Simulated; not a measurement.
An input:

Input:
```yaml
crystal:
  lattice:
    - [0.0, 1.945, 1.945]
    - [1.945, 0.0, 1.945]
    - [1.945, 1.945, 0.0]
  atoms:
    - { symbol: Pd, position: [0.0, 0.0, 0.0] }
kpoints:
  mp_grid: { grid: [14, 14, 14] }
basis: { xc_grid: 2 }
hamiltonian:
  xc: pbesol
  pseudopotentials: { paw: { folder: ./paw }, kind: paw }
scf:
  occupations: { method: gaussian, width: 0.1 }
relax:
  f_tol: 0.02
  max_steps: 150
  cell: {}
output: { eigenvalues: true }
```

Q: How many symmetry operations and irreducible k-points will the run report?

A: 48 operations, 104 of 2744 k-points.

Q: With a cutoff of 420 eV, how many plane waves at Γ?

A: 283.

It took very roughly 5 core-seconds on shared server cores.

Space group Fm-3m (fcc (Cu type)). The cell was relaxed with PBEsol under the symmetry of its start. No spin polarisation was allowed.

Potentials: the earlier of the program's two PAW sets. The files were generated under PBE; for other functionals the program regenerates the frozen cores, and for LDA and PBEsol the local potential too.

The program is a plane-wave DFT code.
